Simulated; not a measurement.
Free-standing sheets of Ge2H, diamond (111) sheet of 2 bilayers layer and BrSi, capped honeycomb (chair)-type layer are relaxed with DFT-PBE with PAW potentials. Aligned at the vacuum level, what band offsets and what type of junction result?

Ge2H: VBM -4.64, CBM -4.05 eV; BrSi: VBM -5.47, CBM -4.28 eV. Valence offset 0.83 eV (Ge2H higher), conduction offset 0.23 eV (BrSi lower): type II (staggered).

Mismatch of the primitive lattice constants: 4.066 against 3.975 Å, 2.3 %.

Natural alignment of Kohn–Sham levels: no interface dipole, strain or quasiparticle shift.

All cells were relaxed under the symmetry of their starts (and spin orders); stability against distortions was not tested throughout. Spin–orbit coupling is left out wherever it is not named. Constructed layers (a layer type filled with these elements): Ge2H, diamond (111) sheet of 2 bilayers layer; BrSi, capped honeycomb (chair)-type layer.

Potentials: the later of the program's two PAW sets.

Edges and masses are those of Kohn–Sham bands, whose gap is no quasiparticle gap.
